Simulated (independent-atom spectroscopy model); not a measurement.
Simulated ion backscattering from a thin film (Rutherford cross sections with L'Ecuyer screening, mean atomic weights, no energy loss or resonances); ideal resolution, and atoms about as light as the ion give no peak. Conditions: 2 MeV ⁴He ions, scattering angle 120°.

Task: Which composition gives this spectrum?

```tsv
energy (keV)	relative intensity
1214	3.9
1300	10.8
1840	100.0
```

In this model the signal per atom, relative to the largest, is 0.0392 for the peak at 1214, 0.0538 for the peak at 1300, 1.00 for the peak at 1840.

A. Nd₂Mg₂Si
B. Nd₂MgSi₂
C. Nd₂MgSi
D. NdMgSi₂

Result: D. Assignments: 1214 Mg, 1300 Si, 1840 Nd. Intensity over signal per atom gives Mg 3.9/0.0392 ≈ 100, Si 10.8/0.0538 ≈ 200, Nd 100.0/1.00 ≈ 100, in the ratio 1 : 2 : 1.
